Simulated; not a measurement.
# How far is this PbS2 from the hull?

Level of theory: DFT PBE+D3(BJ), scalar-relativistic, plane waves, PAW. Settings: cutoff 420 eV, Γ-centred meshes spaced at most about 0.3 Å⁻¹, and about 0.25 Å⁻¹ or finer for metals (2π included), Gaussian smearing. No spin polarisation.

The zero of energy is the elements' standard structures at the same level; no fitted shifts are applied.

All energies are static (0 K, no zero-point motion). Spin–orbit coupling, which can matter for Pb, is left out.

The competitors are the elements and 2 reference phases of this chemical system (from databases or known types: PbS, PbS2), relaxed at the same level; other known phases may be missing.

The candidate was reached from: close-packed anion layers stacked AB, repeated with a shift to C.

```cif
data_structure
_symmetry_space_group_name_H-M 'P 1'
_symmetry_Int_Tables_number 1
_cell_length_a 6.0042
_cell_length_b 6.0042
_cell_length_c 6.0042
_cell_angle_alpha 37.431
_cell_angle_beta 37.431
_cell_angle_gamma 37.431
_cell_volume 71.70
loop_
_atom_site_label
_atom_site_type_symbol
_atom_site_fract_x
_atom_site_fract_y
_atom_site_fract_z
_atom_site_occupancy
Pb1 Pb 0.50000 0.50000 0.50000 1
S1 S 0.74134 0.74134 0.74134 1
S2 S 0.25866 0.25866 0.25866 1
```

Question: Where does it stand against these competitors?

Answer: Not stable. Its formation energy is -0.004 eV/atom. The lowest competing mixture at this composition is this:

| phase | space group | source | share of atoms | ΔE_f (eV/atom) |
| --- | --- | --- | --- | --- |
| S | - | element | 0.3333 | 0.000 |
| PbS | Fm-3m (No. 225) | Materials Project | 0.6667 | -0.590 |

The mixture lies at -0.393 eV/atom, and the candidate lies 0.39 eV/atom above it. The candidate matches no cell in the subsets of the Crystallography Open Database and the Materials Project at hand. The margin is far too high for a likely synthesis. It has the cadmium chloride type.
